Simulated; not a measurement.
# Local coordination and C_Q of 35Cl

The numbers come from a DFT calculation (PBE, plane waves and PAW, scalar-relativistic, 420 eV cutoff). Q = -81.12 mb (Pyykkö 2018), I = 3/2. The cells come from the COD and the Materials Project (computed, not necessarily observed phases), with the atoms as given or relaxed (PBE, cell held). Calculated pressures reach 2 GPa in size and forces 0.5 eV/Å in them. Spin–orbit coupling is left out, which moves gradients at and beside heavy atoms (Ba, Ir, W) by some per cent and at some sites by far more. At most two sites a crystal are listed; metals, magnetic cells and gradients under 0.03 × 10²¹ V/m² (0.12 where the gap is under 1 eV) that symmetry doesn't force to zero are left out, and those under about 0.1 are uncertain even in sign.

```
         crystal  space group                    first shell of Cl  C_Q (MHz)     η
           InCl2         Pnna  1 In at 2.38 Å; also 1 In at 3.29 Å      -32.4  0.27
           InCl2         Pnna  1 In at 2.38 Å; also 1 In at 3.21 Å      -33.8  0.10
           KClO2         Cmcm            2 O at 1.59 Å, angle 109°       99.2  0.46
         SrCl2O4         Ccce            2 O at 1.59 Å, angle 112°        107  0.46
Ba6LiNb2IrCl2O12           P1                  5 Ba at 3.12–3.67 Å      -1.34  0.32
Ba6LiNb2IrCl2O12           P1                  5 Ba at 3.18–3.65 Å      -1.48  0.87
             KCl        Fm-3m                        6 K at 3.15 Å          0     –
        Na3WClO4       P4/nmm                  6 Na at 2.59–2.79 Å       3.44  0.00
```

By the number of first neighbours, |C_Q| spans 32 to 34 MHz with 1, 99 to 107 MHz with 2, 1.3 to 1.5 MHz with 5, 0 to 3.4 MHz with 6.

The crystals are a selection from a larger pool of database entries, not a random sample of it.

Timing: 6 timed runs behind this (inputs of 2 to 24 atoms) took 5.2 s to 7.8 min of wall time each (median 2 min), on 1 to 2 threads of various Arm Neoverse and Intel Xeon processors. Launch command of the longest: `dft run input.yaml --threads 2 --pin off --max-ram 5120MiB --backend cpu --events-out ev --progress --plain --runs-dir out`. The hosts were shared, and the program was a development build.
